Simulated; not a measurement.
BeSnN$_{2}$:
Space group R-3m, hexagonal axes (No. 166); a = 3.3302 Å, b = 3.3302 Å, c = 15.8291 Å, α = 90.00°, β = 90.00°, γ = 120.00°

```csv
atom,site,symmetry,x,y,z
Sn,3b,-3m,0.0000,0.0000,0.5000
Be,3a,-3m,0.0000,0.0000,0.0000
N,6c,3m,0.0000,0.0000,0.0967
```
(The calculation used a cell of 4 atoms; values per cell refer to that cell.)

Relaxed at zero pressure with PBE in a plane-wave PAW code.

### Question
The volume is lowered by 3 % and shape and atoms relax at that volume. What pressure results, and how do the axes share the change?

### Answer
4.6 GPa; a -1.2 %, b -1.2 %, c -0.6 %; the energy rises by 5 meV/atom.

### Question
The gap sampled on the k-mesh is 1.23 eV before. And after?

### Answer
1.43 eV.

### Question
Give the new structure.

### Answer

Space group R-3m, hexagonal axes (No. 166); a = b = 3.2893 Å, c = 15.7381 Å, α = β = 90.00°, γ = 120.00°

```json
[
 {"atom": "Sn", "site": "3b", "symmetry": "-3m", "x": "0.0000", "y": "0.0000", "z": "0.5000"},
 {"atom": "Be", "site": "3a", "symmetry": "-3m", "x": "0.0000", "y": "0.0000", "z": "0.0000"},
 {"atom": "N", "site": "6c", "symmetry": "3m", "x": "0.0000", "y": "0.0000", "z": "0.0966"}
]
```

The phase is kept; no other phase was compared at this pressure.

The start of the workflow was typed in or built on a structure type; neither database checked (COD, Materials Project) lists it. Whether it is the stable phase at ambient conditions was not checked. Symmetry was held in the PBE relaxation; whether a distortion lowers the energy is not shown. Spin–orbit coupling is left out wherever it is not named.

Potentials: the earlier of the program's two PAW sets.
